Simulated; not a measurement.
**Substitution series in the rock salt structure**

A comparison from first-principles data. All rows share the structure (rock salt) and keep C fixed, while the element on the remaining site is varied. Ratios to the reference show that bond length alone does not set stiffness: SiC has the shortest bond here, yet a lower bulk modulus than TaC and NbC.

The reference row is TaC.

Data:

Levels of theory: bond length, volume per atom: r²SCAN, relaxed cell; bulk modulus, shear modulus: r²SCAN, elastic tensor, Hill average; gap: r²SCAN.

Working rules: ln(d/d_ref), a natural logarithm; ln(K/K_ref), a natural logarithm; relative value = row/reference.

| crystal | shortest bond (Å) | V (Å³/atom) | K (GPa) | G (GPa) | gap (eV) | ln(d/d_ref) | ln(K/K_ref) | K (relative) |
|---|---|---|---|---|---|---|---|---|
| TiC (rock salt) | 2.164 | 10.13 | 262 | 193 | 0.00 | −0.030 | −0.258 | 0.77 |
| TaC (rock salt), reference | 2.231 | 11.10 | 339 | 232 | 0.00 | 0.000 | 0.000 | 1.00 |
| SiC (rock salt) | 2.014 | 8.17 | 264 | 250 | 0.00 | −0.102 | −0.250 | 0.78 |
| NbC (rock salt) | 2.241 | 11.25 | 311 | 214 | 0.00 | 0.004 | −0.086 | 0.92 |

Runs started from generated or typed cells of the structure named: TiC; TaC; SiC. Over 15 meV/atom above the lowest phase of their formula at hand: SiC (rock salt) (824 meV/atom, r²SCAN). Known as high-pressure phases, here at zero pressure: SiC (rock salt). No gap (0.00) means none at this level, which can close a small real gap. Spin–orbit coupling is left out unless named.

Worked example:

Arithmetic for NbC:

ln(d/d_ref): ln(2.241/2.231) = 0.004; ln(K/K_ref): ln(311/339) = −0.086; relative bulk modulus: 311/339 = 0.92.

Result:

By relative bulk modulus (highest first): TaC (1.00 ± 0.050), NbC (0.92 ± 0.046), SiC (rock salt) (0.78 ± 0.039) ≈ TiC (0.77 ± 0.039). The ± follows from allowances picked for this note (bulk modulus 5 %), carried to first order and added in quadrature, each row's own inputs moving alone; ≈ joins neighbours closer than their two ± added in quadrature.

Caveats:

Members need not be the stable phase of their formula. Rows are a sample of the computed members of this series, without regard to agreement with measurement. Limits of the draw: no layered crystals, gaps over 0.2 eV where gaps are compared; for moduli and speeds, an anisotropy index under 2.5, no layered crystals. As a rule kept out of such tables: 4f compounds, open-shell compounds run without a Hubbard term, cells found unstable in the tests at hand, cells close to a higher symmetry, and runs set to a pressure or over 12 % in volume from the crystal's fullest run.
